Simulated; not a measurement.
Relaxed hypothetical PtSe₂ (2H-MoS2 type, space group P6_3/mmc):

```xyz
6
Lattice="3.5048 0.0000 0.0000 -1.7524 3.0352 0.0000 0.0000 0.0000 10.7391" Properties=species:S:1:pos:R:3 pbc="T T T"
Pt     0.0000     2.0235     8.0543
Pt     1.7524     1.0117     2.6848
Se     0.0000     2.0235     1.1559
Se     1.7524     1.0117     6.5255
Se     1.7524     1.0117     9.5832
Se     0.0000     2.0235     4.2136
```

In each cell atom 3 (Se, nearest neighbour Pt at 2.536 Å; its periodic images, 3.5 Å or more away, move with it) moves by s·(-0.691, -0.399, 0.603) (towards the nearest neighbour), the rest being held.

Method: PBEsol-D3(BJ) (plane waves to 420 eV, PAW, scalar-relativistic). k mesh 12×12×4 (Γ-centred), Fermi-Dirac smearing 0.05 eV. The energy includes the smearing's −TS. With partly filled bands, energies and forces of such displacements shift with the k mesh and the smearing. PtSe2 is run without spin polarisation. PtSe2 was placed on the 2H-MoS2 prototype; in this space group it isn't among the measured cells at hand, so it is a hypothetical phase, unless it forms under other conditions; the measured ambient cells at hand have space group No. 164. PtSe2 was relaxed with its symmetry unable to fall. Spin-orbit coupling is left out, though Pt is heavy. ΔE is measured from the undisplaced structure. The last digit holds for this mesh only.

| s (Å) | ΔE (meV/cell) |
|---|---|
| -0.250 | withheld |
| -0.200 | 55.3 |
| -0.150 | 33.8 |
| -0.100 | 16.5 |
| -0.050 | 4.5 |
| 0.000 | 0.0 |
| 0.050 | 6.0 |
| 0.100 | 26.2 |
| 0.150 | 65.3 |
| 0.200 | 128.7 |
| 0.250 | 222.9 |

Problem. Fit a polynomial form (powers 2, 3, 4) to the given rows and predict ΔE at s = -0.250.

Solution. Least squares on the 10 given rows: ΔE = (2085)·s² + (4598)·s³ + (5318)·s⁴, in meV/cell with s in Å; root-mean-square residual 0.18 meV/cell. At -0.250 the fit gives 79.2 meV/cell; the calculation gives 80.6 meV/cell, so the extrapolation is off by -1.4 (-1.7 %). The quadratic term alone would give 130.3 meV/cell.

(For displaced atoms, the force is minus the slope of the energy, and its curvature is a force constant, which sets phonon frequencies.)
